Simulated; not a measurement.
Level of theory: DFT PBE, scalar-relativistic, plane waves, PAW. Settings: cutoff 420 eV, Γ-centred meshes spaced at most about 0.3 Å⁻¹, and about 0.25 Å⁻¹ or finer for metals (2π included), Gaussian smearing. No spin polarisation in the final relaxations.

Each of these unrelaxed guesses is relaxed in cell and atoms within its symmetry. A guess keeps its type if space group and coordination stay and the shape of the cell changes little (axis ratios within about 15 %, angles within 6°); the volume may change.

1. Lu2Te3

```
CELL_PARAMETERS angstrom
-2.98687 2.98687 4.35759
2.98687 -2.98687 4.35759
2.98687 2.98687 -4.35759
ATOMIC_POSITIONS crystal
Lu 0.63079 0.63079 0.00000
Lu 0.98204 0.98204 0.00000
Te 0.94258 0.44258 0.50000
Te 0.44258 0.94258 0.50000
Te 0.25013 0.25013 0.00000
```

2. Ca2ZrN2

```
CELL_PARAMETERS angstrom
2.30907 1.33314 4.59291
-2.30907 1.33314 4.59291
0.00000 -2.66628 4.59291
ATOMIC_POSITIONS crystal
Ca 0.40303 0.40303 0.40303
Ca 0.59697 0.59697 0.59697
Zr 0.00000 0.00000 0.00000
N 0.20033 0.20033 0.20033
N 0.79967 0.79967 0.79967
```

3. MnPt (collinear spin from parallel moments)

```
CELL_PARAMETERS angstrom
0.00000 2.54577 2.54577
2.54577 0.00000 2.54577
2.54577 2.54577 0.00000
ATOMIC_POSITIONS crystal
Mn 0.50000 0.50000 0.50000
Pt 0.75000 0.75000 0.75000
```

4. Hf2Si3

```
CELL_PARAMETERS angstrom
2.62068 -2.76437 0.00000
2.62068 2.76437 0.00000
0.00000 0.00000 6.65996
ATOMIC_POSITIONS crystal
Hf 0.50000 0.50000 0.32876
Hf 0.50000 0.50000 0.67124
Si 0.50000 0.50000 0.00000
Si 0.00000 0.50000 0.00000
Si 0.50000 0.00000 0.00000
```

5. MgZn3S4

```
CELL_PARAMETERS angstrom
-2.68819 2.68819 5.37638
2.68819 -2.68819 5.37638
2.68819 2.68819 -5.37638
ATOMIC_POSITIONS crystal
Mg 0.50000 0.50000 0.00000
Zn 0.75000 0.25000 0.50000
Zn 0.25000 0.75000 0.50000
Zn 0.00000 0.00000 0.00000
S 0.50000 0.00000 0.50000
S 0.00000 0.50000 0.50000
S 0.25000 0.25000 0.00000
S 0.75000 0.75000 0.00000
```

**Question.** Which guesses survive the relaxation?

**Answer.** Guesses 3 and 5 keep their type.

```
guess  kept  start group  end group  V start (Å³/atom)  V end  b/a and c/a, end over start  nearest neighbours start  nearest neighbours end
    1    no         I4mm     I4/mmm               31.1   49.0                            -            Lu 1/6, Te 1/6            Lu 5, Te 2/4
    2    no         R-3m       R-3m               17.0   27.1                   1.00, 0.60           Ca 8, N 8, Zr 8         Ca 1, N 2, Zr 2
    3   yes        F-43m      F-43m               16.5   19.1                   1.00, 1.00                Mn 4, Pt 4              Mn 4, Pt 4
    4    no         Cmmm       Cmmm               19.3   28.7                   1.51, 1.26              Hf 2, Si 2/6            Hf 1, Si 4/6
    5   yes       I4/mmm     I4/mmm               19.4   17.0                   1.00, 1.00           Mg 6, S 6, Zn 6         Mg 6, S 6, Zn 6
```

Neighbours count within 15 % of an atom's shortest distance; end groups are read at 0.02 Å (0.05 Å in metals).

These runs have no spin–orbit coupling, which can matter for Hf, Pt and Te. Trial moments died out on the coarse mesh in MnPt F-43m; another magnetic start might hold. Cells relaxed within their symmetry can be saddle points; a later kick test found a lower structure for Ca2ZrN2 R-3m.

In counts of neighbours, a slash parts the counts of unlike sites.

Wall-clock times, where recorded: PBE single point (2 atoms), 3.4 s; PBE cell relaxation (5 runs, 2 to 8 atoms), 20 s to 2.2 min each. They ran on one thread of AMD EPYC 9R45 (Zen 5) or Intel Xeon 6975P-C (Granite Rapids). Launch command: `dft run input.yaml --threads 1 --pin off --max-ram 2560MiB --backend cpu --events-out ev --progress --plain --runs-dir out`. The times give a sense of scale, and aren't a controlled comparison. The hosts were shared with other jobs. The program was a development build.
